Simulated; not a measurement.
Rb$_{2}$TlAgF$_{6}$ in space group Fm-3m (No. 225; Rb on 8c, Tl on 4a, Ag on 4b, F on 24e) at seven volumes, plane-wave PAW r²SCAN, atoms relaxed at each with the cubic cell held fixed. One row is withheld.

| V (Å³/atom) | P (GPa) | gap on the k-mesh (eV) |
|---|---|---|
| 16.791 | 6.18 | 0.63 |
| 17.345 | 3.70 | 0.70 |
| 17.898 | 1.66 | 0.79 |
| 18.452 | 0.01 | 0.89 |
| 19.005 | -1.34 | 0.99 |
| 19.559 | -2.42 | 1.10 |
| 20.112 | ? | ? |

Fit the shown pressures and predict the withheld one.

P = (3/2)B₀(x^(7/2) − x^(5/2))[1 + (3/4)(B′ − 4)(x − 1)] with x = (V₀/V)^(2/3). Least squares on the six rows gives V₀ = 18.455 Å³/atom, B₀ = 49.6 GPa, B′ = 5.90. At V = 20.112, x = 0.9443 and P = -3.31 GPa. The run itself gave -3.29 GPa.

Do the same for the gap.

A parabola in y = ln(V/V₀) gives E_g = 0.89 + (3.3)y + (6)y² eV; at y = 0.0860 that is 1.22 eV. The run gave 1.22 eV.

The workflow started from a Materials Project entry (that database holds measured and hypothetical structures alike); the Crystallography Open Database copy checked does not list it. Its standing as an ambient phase is unchecked. The cell was relaxed with r²SCAN under the symmetry of its start; whether a distortion lowers the energy is not shown. No spin polarisation was allowed. Spin–orbit coupling is left out wherever it is not named.

Potentials: the later of the program's two PAW sets.
